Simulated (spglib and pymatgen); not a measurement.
Space group I4/mcm (No. 140); a = 8.154 Å, b = 8.154 Å, c = 7.079 Å, α = 90.00°, β = 90.00°, γ = 90.00°

| atom | site | symmetry | x | y | z |
|---|---|---|---|---|---|
| Tl | 4a | 422 | 0.0000 | 0.0000 | 0.2500 |
| Tl | 4b | -42m | 0.0000 | 0.5000 | 0.2500 |
| Se | 8h | m.2m | 0.1768 | 0.3232 | 0.0000 |

The cell is strained by -3 % along [100]; perpendicular directions and fractional coordinates are kept.

Q: Give the symmetry of the changed crystal and its independent sites.

A: Orthorhombic, point group mmm (order 8, from 16), Pearson symbol oI16. Sites in one of the equivalent settings:

Space group Ibam (No. 72); a = 7.9096 Å, b = 8.1542 Å, c = 7.0788 Å, α = β = γ = 90.00°

```csv
atom,site,symmetry,x,y,z
Tl,4a,222,0.0000,0.0000,0.2500
Tl,4b,222,0.0000,0.5000,0.2500
Se,8j,..m,0.1768,0.3232,0.0000
```

Structure: Materials Project mp-1836, relaxed with DFT. (spglib and pymatgen; tolerance 0.01 Å.)
